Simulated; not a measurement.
Ge (P6_3/mmc), relaxed and computed with several functionals (plane waves, PAW).

| functional | a (Å) | c (Å) | V (Å³/atom) | gap (eV) |
|---|---|---|---|---|
| r²SCAN | 4.003 | 13.145 | 22.81 | 0.27 |
| r²SCAN+D4 | … | … | … | … |
| LDA | 3.966 | 13.020 | 22.17 | none |
| PBEsol | 4.004 | 13.145 | 22.82 | none |

Task: Complete the blanks.

Result: 
- r²SCAN+D4, a (Å): 3.990
- r²SCAN+D4, c (Å): 13.103
- r²SCAN+D4, V (Å³/atom): 22.58
- r²SCAN+D4, gap (eV): 0.30

Not the usual ambient phase: Ge, P6_3/mmc (Ge on 4e, Ge on 4f). All cells were relaxed under the symmetry of their starts (and spin orders); stability against distortions was not tested throughout. Spin–orbit coupling is left out wherever it is not named.

Potentials: the later of the program's two PAW sets.

The program is a plane-wave DFT code.
